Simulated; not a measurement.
Input file for the program:

Input:
```yaml
crystal:
  lattice:
    - [1.5135485729, -2.1800310441, 0.0]
    - [1.5135485729, 2.1800310441, 0.0]
    - [0.0, 0.0, 4.2214000533]
  atoms:
    - { symbol: V, position: [0.5, 0.5, 0.5] }
    - { symbol: Re, position: [0.0, 0.0, 0.0] }
kpoints:
  mp_grid: { grid: [16, 16, 10] }
  band_path:
    path:
      - [[0.0, 0.0, 0.0], [-0.5, 0.5, 0.0], [-0.3705056413, 0.6294943587, 0.0]]  # Γ-Y-C_0
      - [[0.3705056413, 0.3705056413, 0.0], [0.0, 0.0, 0.0], [0.0, 0.0, 0.5], [0.3705056413, 0.3705056413, 0.5]]  # Σ_0-Γ-Z-A_0
      - [[-0.3705056413, 0.6294943587, 0.5], [-0.5, 0.5, 0.5], [-0.5, 0.5, 0.0]]  # E_0-T-Y
      - [[0.0, 0.0, 0.0], [0.0, 0.5, 0.0], [0.0, 0.5, 0.5], [0.0, 0.0, 0.5], [-0.5, 0.5, 0.5]]  # Γ-S-R-Z-T
    npoints: 10
hamiltonian:
  xc: r2scan
  pseudopotentials: { kind: paw }
scf:
  n_extra_bands: 8
  convergence: { dr2_threshold: 0.0000000001 }
  occupations: { method: gaussian, width: 0.1 }
checkpoint: { write: metal.run }
output:
  forces: true
  stress: true
  eigenvalues: true
  cutoff_correction: 700 eV
  dos:
    e_range: [-15.0, 12.0]
    de: 0.05
    nscf_kmesh: { grid: [25, 25, 15] }
    projected: { site_lists: { cell: [Re, V] } }
```

Output (shortened):

```
Pseudopotential: V, paw, valence charge 13
Pseudopotential: Re, paw, valence charge 15
Functional definition: r2SCAN
Crystal: 2 atoms, lattice volume = 27.858 Å³
Basis set: ecut = 500 eV, 705 PW (Γ), exchange–correlation on 80×80×128 points (64 copies of the dense FFT grid, shifted against one another)
Bands: 22, of which v1, the nominal top of the filled ones, is band 14 counted from 1 (13 counted from 0)
Symmetry: 8 space group operations
Space group: Cmmm (ITA 65), of the structure as read, at distance tolerance 3.0e-5 Å
k-points: 438 of 2560
SCF iter   1: F=—  HF=-13798.537160 eV  |F-HF|=—  |Δ(HF+E_count)|=         —  Δρ=2.42e-2  dr2=2.12e-1  dr2_τ=1.35e-1  ethr=1.77e-3  ⟨swp⟩=5.3  Hψ=45805  notcnv=0  defer=9
preconditioner: auto → none
SCF iter   2: F=—  HF=-13798.572180 eV  |F-HF|=—  |Δ(HF+E_count)|=   3.50e-2  Δρ=1.75e-2  dr2=1.44e-1  dr2_τ=1.81e-2  ethr=7.59e-4  ⟨swp⟩=2.1  Hψ=16074  notcnv=0  defer=1048
SCF iter   3: F=—  HF=-13798.561755 eV  |F-HF|=—  |Δ(HF+E_count)|=   1.04e-2  Δρ=4.41e-3  dr2=5.18e-3  dr2_τ=7.12e-4  ethr=5.14e-4  ⟨swp⟩=2.0  Hψ=11126  notcnv=0  defer=1048
SCF iter   4: F=—  HF=-13798.562201 eV  |F-HF|=—  |Δ(HF+E_count)|=   4.46e-4  Δρ=2.98e-3  dr2=3.03e-3  dr2_τ=2.75e-4  ethr=1.85e-5  ⟨swp⟩=2.0  Hψ=10812  notcnv=0  defer=1048
SCF iter   5: F=—  HF=-13798.562284 eV  |F-HF|=—  |Δ(HF+E_count)|=   8.39e-5  Δρ=1.37e-3  dr2=5.66e-4  dr2_τ=2.89e-5  ethr=1.08e-5  ⟨swp⟩=1.0  Hψ=8697  notcnv=0  defer=1048
SCF iter   6: F=—  HF=-13798.562319 eV  |F-HF|=—  |Δ(HF+E_count)|=   3.47e-5  Δρ=3.18e-4  dr2=2.87e-5  dr2_τ=1.38e-6  ethr=2.02e-6  ⟨swp⟩=1.0  Hψ=8610  notcnv=0  defer=1048
SCF iter   7: F=—  HF=-13798.562323 eV  |F-HF|=—  |Δ(HF+E_count)|=   4.29e-6  Δρ=3.89e-5  dr2=2.82e-7  dr2_τ=2.64e-8  ethr=1.03e-7  ⟨swp⟩=1.1  Hψ=8705  notcnv=0  defer=1048
SCF iter   8: F=—  HF=-13798.562324 eV  |F-HF|=—  |Δ(HF+E_count)|=   6.20e-7  Δρ=1.30e-5  dr2=5.40e-8  dr2_τ=1.77e-9  ethr=1.01e-9  ⟨swp⟩=2.3  Hψ=11506  notcnv=0  defer=1048
SCF iter  10: F=-13798.562324 eV  HF=-13798.562324 eV  |F-HF|=5.82e-11  |Δ(HF+E_count)|=  6.18e-11  Δρ=5.20e-7  dr2=7.36e-11  dr2_τ=2.26e-12  ethr=1.00e-12  ⟨swp⟩=8.6  Hψ=36740  notcnv=0
SCF 1 converged in 10 iterations: F = -13798.562324 eV  dr2 = 7.36e-11
NSCF: frozen V_eff on 114 k-points
NSCF: frozen V_eff on 1352 k-points
SCF converged after 10 iterations
Free energy (F): -13798.562324 eV
Harris-Foulkes:  -13798.562324 eV  (|F-HF|=5.82e-11)
Internal energy: -13798.557269 eV  (E = F + TS)
E sigma→0 (E₀):  -13798.559797 eV
Entropy (-TS):   -0.005055 eV (-2.527 meV/atom)
Estimated correction to a cutoff of 700 eV: -0.003106 eV
Fermi energy:    21.116820 eV
--- Per-component energies (eV) ---
  E_band       = -245.442416
  E_kinetic    = 878.541450
  E_local      = -1633.739127  (includes V_loc(G=0)·N_el)
  E_nonlocal   = 2.138809
  E_hartree    = 674.604461
  E_xc         = -514.394192
  E_vxc        = -526.046194  (∫ρ·V_xc dr)
  E_paw        = -9809.824099  (= ΣΔE_a)
  E_vpaw       = -345.616184  (= ΣTr[D̂ρ^β])
  E_aug_tail   = 0.000144  (compensation charges beyond the density's cutoff)
  E_vtau       = 30.069441  (kinetic-family band-sum trace: ∫τ·v_τ [+ j·A + Jᵃ·Aᵃ] dr)
  E_ewald      = -3395.148065
  E_core_change = -0.736652  (= ΣΔE_core)
  E_smearing   = -0.005055  (= −TS)
  E_closure    =  0.000000  (closes the sum)
  Σ components = -13798.562324   (vs F -13798.562324, Δ=0.00e0)
  [band-id]    e_kinetic+e_local+e_nonlocal+2·e_hartree+e_vxc+e_vpaw+e_augmentation_tail+e_vtau = -245.442739   (vs E_band -245.442416, Δ=-3.23e-4)
--- Forces (eV/Å), atoms counted from 1 ---
  atom   1  V      0.00000000     0.00000000     0.00000000
  atom   2  Re     0.00000000     0.00000000     0.00000000
  max |Σ_I F_I| component: 0.0 eV/Å
--- Stress (GPa, compression-positive) ---
       -0.001470       0.000000       0.000000
        0.000000       0.001014       0.000000
        0.000000       0.000000      -0.003253
  P = ⅓ Tr σ = -0.0012 GPa (-0.012 kbar)
--- Band table (eV; the first three rows and the last of 438) ---
  k-point 0: bands = ["-61.1265", "-45.8330", "-22.4675", "-22.0047", "-21.7779", "-18.5043", "-18.2327", "-18.1037", "11.4495", "15.2095", "17.1435", "19.6242", "19.8867", "20.6413", "22.0231", "22.6019", "22.9544", "22.9935", "23.2966", "25.4504", "32.2918", "34.5600"]
  k-point 1: bands = ["-61.1265", "-45.8332", "-22.4599", "-22.0039", "-21.7779", "-18.5157", "-18.2342", "-18.1037", "11.5508", "15.2525", "17.1676", "19.7281", "19.8981", "20.5968", "21.6387", "22.5946", "22.9382", "22.9493", "23.2721", "25.2342", "32.6547", "34.6915"]
  k-point 2: bands = ["-61.1264", "-45.8337", "-22.4396", "-22.0017", "-21.7778", "-18.5455", "-18.2381", "-18.1037", "11.8353", "15.3687", "17.2334", "19.8873", "20.0358", "20.4781", "20.8687", "22.3829", "22.8254", "22.9381", "23.2068", "24.6488", "33.5866", "35.0593"]
  k-point 437: bands = ["-60.9891", "-45.7005", "-22.9920", "-22.4746", "-22.1712", "-18.7607", "-18.5033", "-18.4994", "15.0504", "16.3826", "18.2820", "18.6818", "19.6388", "20.9111", "21.0023", "21.7052", "24.2289", "25.8128", "27.5935", "28.8261", "30.1539", "31.8662"]
```

Cost: roughly 60 core-seconds on shared cores.

The first step of the workflow began from a Materials Project structure, measured or hypothetical; the Crystallography Open Database copy checked does not list it. With V and Re taken as one species the cell is a slightly distorted body-centred cubic (Im-3m) lattice, so it may be an ordered model of a mixed-site phase. Its standing as an ambient phase is unchecked. Symmetry was held in the r²SCAN relaxation; its stability against distortions is not shown here. No spin polarisation was allowed. Spin–orbit coupling is left out wherever it is not named.

Potentials: the later of the program's two PAW sets.

The program is a plane-wave DFT code.
